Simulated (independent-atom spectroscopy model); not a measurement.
# X-ray fluorescence of Li₄Mn₃Ni₃W₂O₁₆

Material: Li₄Mn₃Ni₃W₂O₁₆, density 5.528 g/cm³ (from a DFT-relaxed cell). Calculated with the Sherman equation for a thick sample under monochromatic light: primary fluorescence only, ideal detector. Only a fixed set of main lines is modelled (Kα, Kβ; from Sc Lℓ, Lη, Lα, Lβ1-4,6,15, Lγ1-3; from Gd Mα and Mβ, which are rough), and Siegbahn partners within 80 eV are merged at their weighted mean. Lines under 1 keV or 0.3 % are left out.

Conditions: 17.479 keV photons, incidence 45°, take-off 45° from the surface.

| energy (keV) | assignment | relative intensity | depth (μm) |
| --- | --- | --- | --- |
| 1.773 | W Mα1,2 | 2.2 | 0.83 |
| 1.834 | W Mβ | 0.69 | 0.76 |
| 5.895 | Mn Kα1,2 | 39.9 | 5.7 |
| 6.490 | Mn Kβ1,3 | 6.4 | 6.9 |
| 7.387 | W Lℓ | 4.9 | 6.5 |
| 7.472 | Ni Kα1,2 | 92.5 | 6.7 |
| 8.265 | Ni Kβ1,3 | 15.1 | 8.0 |
| 8.391 | W Lα1,2 | 100.0 | 6.2 |
| 8.724 | W Lη | 1.9 | 6.7 |
| 9.525 | W Lβ4 | 10.7 | 7.9 |
| 9.612 | W Lβ6 | 1.4 | 8.0 |
| 9.672 | W Lβ1 | 87.6 | 8.1 |
| 9.819 | W Lβ3 | 14.1 | 8.4 |
| 9.960 | W Lβ2,15 | 24.3 | 8.6 |
| 11.285 | W Lγ1 | 15.9 | 7.9 |
| 11.646 | W Lγ2,3 | 5.6 | 7.3 |

The depth is the 1/e sampling depth of each line in this geometry.

No peak is listed for Li, O: its lines are not excited, lie outside the range or fall under the cut.
